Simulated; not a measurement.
A run. Input:

Input:
```yaml
crystal:
  lattice:
    - [0.0, 3.2475241247, 3.2475241247]
    - [3.2475241247, 0.0, 3.2475241247]
    - [3.2475241247, 3.2475241247, 0.0]
  atoms:
    - { symbol: La, position: [0.0, 0.0, 0.0] }
    - { symbol: Te, position: [0.5, 0.5, 0.5] }
kpoints:
  mp_grid: { grid: [11, 11, 11] }
  band_path:
    path:
      - [[0.0, 0.0, 0.0], [0.5, 0.0, 0.5], [0.625, 0.25, 0.625]]  # Γ-X-U
      - [[0.375, 0.375, 0.75], [0.0, 0.0, 0.0], [0.5, 0.5, 0.5], [0.5, 0.25, 0.75], [0.5, 0.0, 0.5]]  # K-Γ-L-W-X
    npoints: 18
hamiltonian:
  xc: r2scan
  pseudopotentials: { paw: { folder: ./paw }, kind: paw }
scf:
  n_extra_bands: 8
  convergence: { dr2_threshold: 0.0000000001 }
  occupations: { method: gaussian, width: 0.05 }
checkpoint: { write: metal.run }
output:
  forces: true
  stress: true
  eigenvalues: true
  cutoff_correction: 700 eV
  dos:
    e_range: [-15.0, 12.0]
    de: 0.05
    nscf_kmesh: { grid: [17, 17, 17] }
    projected: { site_lists: { cell: [La, Te] } }
```

Output (shortened):

```
La: projections on atomic orbitals take those of the free atom [Kr 4d10] 4f0 5s2 5p6 5d1 6s2, of charge +0.00 (hamiltonian.pseudopotentials.projection_atoms) …
Pseudopotential: La, paw, valence charge 11
Pseudopotential: Te, paw, valence charge 16
Functional definition: r2SCAN
Crystal: 2 atoms, lattice volume = 68.499 Å³
Basis set: ecut = 500 eV, 1807 PW (Γ), exchange–correlation on 144×144×144 points (64 copies of the dense FFT grid, shifted against one another)
Bands: 22, of which v1, the nominal top of the filled ones, is band 14 counted from 1 (13 counted from 0)
Symmetry: 48 space group operations
Space group: Fm-3m (ITA 225), of the structure as read, at distance tolerance 4.1e-5 Å
k-points: 56 of 1331
SCF iter   1: F=—  HF=-13263.674423 eV  |F-HF|=—  |Δ(HF+E_count)|=         —  Δρ=3.06e-2  dr2=1.38e0  dr2_τ=1.21e-2  ethr=3.10e-3  ⟨swp⟩=5.9  Hψ=5707  notcnv=0
preconditioner: auto → Kerker (q_TF=auto, 2.336 Å⁻¹)
SCF iter   2: F=—  HF=-13263.449023 eV  |F-HF|=—  |Δ(HF+E_count)|=   2.25e-1  Δρ=1.63e-2  dr2=2.62e-1  dr2_τ=2.73e-3  ethr=3.10e-3  ⟨swp⟩=3.5  Hψ=2857  notcnv=0  defer=98
SCF iter   3: F=—  HF=-13263.439803 eV  |F-HF|=—  |Δ(HF+E_count)|=   9.22e-3  Δρ=4.95e-3  dr2=1.92e-2  dr2_τ=9.19e-4  ethr=9.71e-4  ⟨swp⟩=2.6  Hψ=1780  notcnv=0  defer=98
SCF iter   4: F=—  HF=-13263.444167 eV  |F-HF|=—  |Δ(HF+E_count)|=   4.36e-3  Δρ=1.25e-3  dr2=1.83e-3  dr2_τ=1.54e-5  ethr=7.09e-5  ⟨swp⟩=2.2  Hψ=2024  notcnv=0  defer=99
SCF iter   5: F=—  HF=-13263.445125 eV  |F-HF|=—  |Δ(HF+E_count)|=   9.58e-4  Δρ=5.33e-4  dr2=4.04e-4  dr2_τ=5.98e-6  ethr=6.77e-6  ⟨swp⟩=3.0  Hψ=1911  notcnv=0  defer=99
SCF iter   6: F=—  HF=-13263.445251 eV  |F-HF|=—  |Δ(HF+E_count)|=   1.25e-4  Δρ=1.64e-4  dr2=1.65e-5  dr2_τ=2.24e-7  ethr=1.50e-6  ⟨swp⟩=2.5  Hψ=1715  notcnv=0  defer=99
SCF iter   7: F=—  HF=-13263.445284 eV  |F-HF|=—  |Δ(HF+E_count)|=   3.38e-5  Δρ=3.94e-5  dr2=1.13e-6  dr2_τ=3.20e-8  ethr=6.11e-8  ⟨swp⟩=2.0  Hψ=1588  notcnv=0  defer=99
SCF iter   8: F=—  HF=-13263.445285 eV  |F-HF|=—  |Δ(HF+E_count)|=   7.68e-7  Δρ=1.35e-5  dr2=1.56e-7  dr2_τ=3.21e-9  ethr=4.17e-9  ⟨swp⟩=2.0  Hψ=1673  notcnv=0  defer=99
SCF iter  11: F=-13263.445285 eV  HF=-13263.445285 eV  |F-HF|=7.28e-12  |Δ(HF+E_count)|=  1.07e-10  Δρ=6.25e-8  dr2=2.63e-12  dr2_τ=6.54e-14  ethr=1.00e-12  ⟨swp⟩=11.8  Hψ=5822  notcnv=0
SCF 1 converged in 11 iterations: F = -13263.445285 eV  dr2 = 2.63e-12
NSCF: frozen V_eff on 110 k-points
NSCF: frozen V_eff on 165 k-points
SCF converged after 11 iterations
Free energy (F): -13263.445285 eV
Harris-Foulkes:  -13263.445285 eV  (|F-HF|=7.28e-12)
Internal energy: -13263.443455 eV  (E = F + TS)
E sigma→0 (E₀):  -13263.444370 eV
Entropy (-TS):   -0.001830 eV (-0.915 meV/atom)
Estimated correction to a cutoff of 700 eV: -0.001709 eV
Fermi energy:    11.350763 eV
--- Per-component energies (eV) ---
  E_band       = -306.901305
  E_kinetic    = 357.491279
  E_local      = -2016.739891  (includes V_loc(G=0)·N_el)
  E_nonlocal   = 154.560819
  E_hartree    = 968.229390
  E_xc         = -247.730753
  E_vxc        = -264.757458  (∫ρ·V_xc dr)
  E_paw        = -10138.347785  (= ΣΔE_a)
  E_vpaw       = -487.955533  (= ΣTr[D̂ρ^β])
  E_aug_tail   = 0.000017  (compensation charges beyond the density's cutoff)
  E_vtau       = 14.040735  (kinetic-family band-sum trace: ∫τ·v_τ [+ j·A + Jᵃ·Aᵃ] dr)
  E_ewald      = -2341.259628
  E_core_change = 0.353097  (= ΣΔE_core)
  E_smearing   = -0.001830  (= −TS)
  E_closure    =  0.000000  (closes the sum)
  Σ components = -13263.445285   (vs F -13263.445285, Δ=0.00e0)
  [band-id]    e_kinetic+e_local+e_nonlocal+2·e_hartree+e_vxc+e_vpaw+e_augmentation_tail+e_vtau = -306.901251   (vs E_band -306.901305, Δ=5.42e-5)
--- Forces (eV/Å), atoms counted from 1 ---
  atom   1  La     0.00000000     0.00000000     0.00000000
  atom   2  Te     0.00000000     0.00000000     0.00000000
  max |Σ_I F_I| component: 0.0 eV/Å
--- Stress (GPa, compression-positive) ---
        0.000000       0.000000       0.000000
        0.000000       0.000000       0.000000
        0.000000       0.000000       0.000000
  P = ⅓ Tr σ =  0.0000 GPa ( 0.000 kbar)
--- Band table (eV; the first three rows and the last of 56) ---
  k-point 0: bands = ["-27.1299", "-27.1299", "-27.1050", "-27.1050", "-27.1050", "-23.5304", "-6.7573", "-6.7573", "-6.7573", "-1.5878", "8.6520", "8.6520", "8.6520", "11.3357", "11.3357", "11.3357", "11.9680", "11.9680", "12.4768", "12.9114", "12.9114", "12.9114"]
  k-point 1: bands = ["-27.1299", "-27.1299", "-27.1050", "-27.1050", "-27.1050", "-23.5288", "-6.7960", "-6.7580", "-6.7580", "-1.5070", "8.3022", "8.4532", "8.4532", "11.3647", "11.4412", "11.4412", "12.1819", "12.1819", "12.5547", "12.9125", "12.9220", "12.9220"]
  k-point 2: bands = ["-27.1300", "-27.1300", "-27.1049", "-27.1049", "-27.1049", "-23.5243", "-6.8957", "-6.7598", "-6.7598", "-1.2892", "7.5574", "8.0292", "8.0292", "11.4342", "11.7136", "11.7136", "12.5307", "12.5307", "12.6955", "12.9154", "12.9586", "12.9586"]
  k-point 55: bands = ["-27.1324", "-27.1298", "-27.1047", "-27.1046", "-27.1040", "-23.4991", "-6.9606", "-6.9490", "-6.8747", "-0.9605", "6.9374", "7.4169", "7.4864", "11.6308", "12.0415", "12.7025", "12.7156", "12.7525", "12.8427", "12.8612", "13.2790", "13.4597"]
```

Cost: around 30 core-seconds (rough) on shared cores.

The workflow started from a Materials Project entry (that database holds measured and hypothetical structures alike); the Crystallography Open Database files this formula in space group No. 225, but the cells were not matched. Its standing as an ambient phase is unchecked. The cell was relaxed with r²SCAN under the symmetry of its start; whether a distortion lowers the energy is not shown. With an odd number of electrons in the cell and no spin polarisation, the count alone makes it a metal. Spin–orbit coupling is left out wherever it is not named.

Potentials: the earlier of the program's two PAW sets. The files were generated under PBE; for other functionals the program regenerates the frozen cores, and for LDA and PBEsol the local potential too.

The program is a plane-wave DFT code.
